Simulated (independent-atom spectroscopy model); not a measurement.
# X-ray reflectivity of IrO₂ / Al / Sc / CoSi₂ / Si

Model calculation of the specular X-ray reflectivity by Parratt recursion with Névot-Croce roughness and Henke factors; no beam divergence or background; θ is the grazing angle of incidence, not 2θ. Photon energy 6930.3 eV; layers from the top.

```
layer  density (g/cm³)  thickness (nm)  roughness of its top (nm)
 IrO₂            10.56            6.14                       0.92
   Al              2.4            39.1                        0.6
   Sc             2.92            4.85                       0.64
CoSi₂             4.82             3.1                       0.28
   Si             2.33       substrate                        0.7
```

(θ (°), log₁₀ R): (0.070, -0.01), (0.090, -0.02), (0.110, -0.02), (0.130, -0.03), (0.150, -0.03), (0.170, -0.04), (0.190, -0.04), (0.210, -0.05), (0.230, -0.06), (0.250, -0.07), (0.270, -0.11), (0.290, -0.10), (0.310, -0.16), (0.330, -0.20), (0.350, -0.17), (0.370, -0.24), (0.390, -0.34), (0.410, -0.30), (0.430, -0.31), (0.450, -0.40), (0.470, -0.52), (0.490, -0.49), (0.510, -0.49), (0.530, -0.60), (0.550, -0.76), (0.570, -0.78), (0.590, -0.75), (0.610, -0.83), (0.630, -1.04), (0.650, -1.18), (0.670, -1.13), (0.690, -1.13), (0.710, -1.31), (0.730, -1.64), (0.750, -1.74), (0.770, -1.60), (0.790, -1.64), (0.810, -1.96), (0.830, -2.59), (0.850, -2.54), (0.870, -2.25), (0.890, -2.34), (0.910, -2.82), (0.930, -3.93), (0.950, -3.20), (0.970, -3.09), (0.990, -3.54), (1.010, -3.38), (1.030, -2.88), (1.050, -2.79), (1.070, -3.10), (1.090, -3.89), (1.110, -3.13), (1.130, -2.72), (1.150, -2.66), (1.170, -2.89), (1.190, -3.26), (1.210, -3.08), (1.230, -2.79), (1.250, -2.75)

The reflectivity stays below one half from 0.43° on. Away from its ends the grid shows 11 minima deeper than 0.02 in log₁₀ R, and log₁₀ R is -2.7 at 1.25°.
